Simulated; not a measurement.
**B3P and its competing phases**

These are results of DFT PBE, scalar-relativistic, plane waves, PAW, not measurements. Settings: cutoff 420 eV, Γ-centred meshes spaced at most about 0.3 Å⁻¹, and about 0.25 Å⁻¹ or finer for metals (2π included), Gaussian smearing. No spin polarisation.

The zero of energy is the elements' standard structures at the same level; no fitted shifts are applied. The references include black phosphorus.

All energies are static (0 K, no zero-point motion). Weakly bound directions are ill-defined at this level, which has no dispersion term (B3P P-6m2). The reference form of P is held partly by dispersion forces, which this level lacks.

The competitors are the elements and 2 reference phases of this chemical system (from databases or known types: B6P, BP), relaxed at the same level; other known phases may be missing.

The candidate was reached from: random cell.

```
B P
1.0
     3.96632    0.00000    0.00000
    -1.98316    3.43493    0.00000
     0.00000    0.00000    3.73059
B P
3 1
Direct
  0.52299 0.47701 0.50000
  0.52299 0.04598 0.50000
  0.95402 0.47701 0.50000
  0.00000 0.00000 0.50000
```

The lowest competing mixture at this composition:

| phase | space group | source | share of atoms | ΔE_f (eV/atom) |
| --- | --- | --- | --- | --- |
| BP | F-43m (No. 216) | Materials Project | 0.3000 | -0.429 |
| B6P | R-3m (No. 166) | Materials Project | 0.7000 | -0.297 |

Question: What are the hull's energy here, the candidate's formation energy and its margin?

Answer: The hull lies at -0.337 eV/atom, the weighted sum of the last column. The candidate has 1.376 eV/atom, which is 1.71 eV/atom above it. The candidate matches no cell in the subsets of the Crystallography Open Database and the Materials Project at hand. The margin is far too high for a likely synthesis. It holds B–B units of three or more atoms (shortest 1.71 Å).
